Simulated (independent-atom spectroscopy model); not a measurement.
Computed as the mass-weighted sum of elemental attenuation coefficients from the Elam tables. Densities come from database cells, mostly DFT-relaxed, and some compounds are hypothetical. Photon energy 59.54 keV.

Q: Which material comes closest to a target of 0.15 for narrow-beam half-value layer (mm)?
A. Er₂S₂O (7.398 g/cm³)
B. Lu₈In₃Co (9.8 g/cm³)
C. Tb₃Mn₃Ga₂Si (7.429 g/cm³)
D. CuH₄I₂O₈ (4.14 g/cm³)
E. NdIn₆Cu₆ (8.478 g/cm³)
F. DyCo₆Ge₆ (8.947 g/cm³)

A: E. The values are Er₂S₂O 0.0831; Tb₃Mn₃Ga₂Si 0.118; NdIn₆Cu₆ 0.151; Lu₈In₃Co 0.182; DyCo₆Ge₆ 0.213; CuH₄I₂O₈ 0.360.
